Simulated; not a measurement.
The relaxed structure here is a generated cell of Si: the first start was made by a random draw of sites in a space group, and the end was not matched to a known phase here, so it may be hypothetical. Known forms of Si include space group No. 227.

A relaxed structure of Si. Space group Pm-3m (No. 221), simple cubic type. The numbers are results of PBEsol (plane waves to 420 eV, PAW, scalar-relativistic), not measurements.

```cif
data_Si
_chemical_formula_sum 'Si1'
_space_group_name_H-M_alt 'P 1'
_space_group_IT_number 1
_cell_length_a 2.51459
_cell_length_b 2.51459
_cell_length_c 2.51459
_cell_angle_alpha 90.000
_cell_angle_beta 90.000
_cell_angle_gamma 90.000
loop_
_space_group_symop_operation_xyz
  'x, y, z'
loop_
_atom_site_label
_atom_site_type_symbol
_atom_site_fract_x
_atom_site_fract_y
_atom_site_fract_z
_atom_site_occupancy
Si1 Si 0.00000 0.00000 0.00000 1
```

| Quantity | Value |
|---|---|
| Volume per atom | 15.90 Å³ |
| Band gap | no gap (metallic) |
| Density of states at the Fermi level | about 0.51 states/eV/atom (0.05 eV Fermi–Dirac broadening, 18×18×18 k-mesh) |
| Shortest distances | Si–Si 2.51 Å |
| k-mesh | 18×18×18 |

No spin polarisation in the result.

The run could not lose the symmetry of its start, so the end can be a saddle point.
